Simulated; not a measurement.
**rocksalt-structured CmB**

The computed numbers are results of r²SCAN, scalar-relativistic (collinear spin) in a plane-wave PAW code at 500 eV, 12×12×12 k-mesh, Gaussian smearing of 0.05 eV. The datasets are the program's generated set soft_2.

```yaml
crystal:
  lattice:
    - [0.00000, 2.68055, 2.68055]
    - [2.68055, 0.00000, 2.68055]
    - [2.68055, 2.68055, 0.00000]
  atoms:
    - { symbol: Cm, position: [0.50000, 0.50000, 0.50000] }
    - { symbol: B, position: [0.00000, 0.00000, 0.00000] }
```

The start was a prototype's sites filled with these elements, not a measured cell.

Magnetic state: ferromagnetic, site spin moments Cm 6.77; B 0.39 μB.

The cell is relaxed to zero pressure at this level.

Path: Γ–X–U | K–Γ–L–W–X, with Γ = (0.000, 0.000, 0.000), X = (0.500, 0.000, 0.500), U = (0.625, 0.250, 0.625), K = (0.375, 0.375, 0.750), L = (0.500, 0.500, 0.500), W = (0.500, 0.250, 0.750) in reciprocal vectors of the calculation's cell.

Is it a metal or an insulator, and if it has a gap, where are the band edges on this path?

A metal: bands cross the Fermi level.

Levels between -3 and 5 eV from the Fermi level at the path's named points:
```tsv
point	spin	below E_F (eV)	above E_F (eV)
Γ	up	-2.66 -2.66 -2.66	1.88 1.88 1.88 2.94 2.94 2.94 3.70 3.70
Γ	down		0.72 0.72 0.72 1.99 2.83 2.83 2.83 3.55 3.55 3.55
X	up	-2.93 -2.83 -2.80 -2.80 -2.75 -0.97 -0.65	1.89 1.89
X	down		0.71 0.88 0.94 0.94 2.37 2.47 2.55 2.55 2.70 4.44 4.44
U and K	up	-2.92 -2.85 -2.78 -2.75 -2.73 -1.81 -0.94	0.06 2.47
U and K	down	-0.73	0.38 0.59 1.75 2.34 2.38 2.57 2.58 2.71 3.24 4.79
L	up	-2.96 -2.96 -2.91 -2.74 -2.74 -2.64 -2.40 -1.67 -1.67	
L	down	-0.52 -0.52	2.12 2.26 2.26 2.65 2.65 2.82 2.86
W	up	-2.98 -2.98 -2.83 -2.83 -2.75 -2.65 -1.08 -1.08 -1.07	4.45 4.45
W	down	-0.90	0.44 0.44 2.09 2.09 2.49 2.49 2.67 2.70 3.05
```

Without a U the 5f levels of Cm lie too near the Fermi level, so their share of the states there, and what hangs on it, is overstated. Spin–orbit coupling, which matters for such heavy elements, is left out. The run wasn't fully tested for a lower electronic state. Site moments are of spin, integrated over atomic spheres.

The run behind this (2 atoms in its input, 2 SCF iterations) needed 21 s (wall time) on 2 threads of Arm Neoverse V2, with a peak memory of 0.56 GiB. Launch command: `dft run input.yaml --threads 2 --pin off --max-ram 3072MiB --backend cpu --events-out ev --progress --plain --runs-dir out`. The host was shared, so the time is rough. The program was a development build.
